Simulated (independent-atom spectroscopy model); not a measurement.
**X-ray reflectivity of Ru / V / La / Rh / GaAs**

Model calculation of the specular X-ray reflectivity by Parratt recursion with Névot-Croce roughness and Henke factors; no beam divergence or background; θ is the grazing angle of incidence, not 2θ. Photon energy 17479.3 eV; layers from the top.

```csv
layer,density (g/cm³),thickness (nm),roughness of its top (nm)
Ru,11.49,16.1,0.73
V,6.07,5.06,0.96
La,5.98,3.53,0.44
Rh,12.4,34.9,0.11
GaAs,5.32,substrate,0.77
```

(θ (°), log₁₀ R): (0.060, -0.01), (0.070, -0.01), (0.080, -0.01), (0.090, -0.01), (0.100, -0.01), (0.110, -0.01), (0.120, -0.01), (0.130, -0.01), (0.140, -0.02), (0.150, -0.02), (0.160, -0.02), (0.170, -0.03), (0.180, -0.04), (0.190, -0.16), (0.200, -0.05), (0.210, -0.08), (0.220, -0.23), (0.230, -0.91), (0.240, -0.96), (0.250, -1.03), (0.260, -0.77), (0.270, -1.84), (0.280, -1.40), (0.290, -2.25), (0.300, -1.20), (0.310, -1.35), (0.320, -1.90), (0.330, -1.75), (0.340, -2.55), (0.350, -1.98), (0.360, -1.89), (0.370, -1.91), (0.380, -1.56), (0.390, -1.66), (0.400, -2.32), (0.410, -2.80), (0.420, -3.18), (0.430, -2.74), (0.440, -2.20), (0.450, -2.34), (0.460, -2.63), (0.470, -2.44), (0.480, -2.68), (0.490, -4.48), (0.500, -3.06), (0.510, -3.00), (0.520, -3.10), (0.530, -2.70), (0.540, -2.71), (0.550, -3.29), (0.560, -7.11), (0.570, -4.61), (0.580, -3.74), (0.590, -2.98), (0.600, -2.83), (0.610, -3.05), (0.620, -3.37), (0.630, -3.42), (0.640, -3.70), (0.650, -3.92)

The reflectivity stays below one half from 0.23° on. Away from its ends the grid shows 11 minima deeper than 0.02 in log₁₀ R, and log₁₀ R is -3.9 at 0.65°. Above the critical angle this step would barely resolve the fastest fringes.
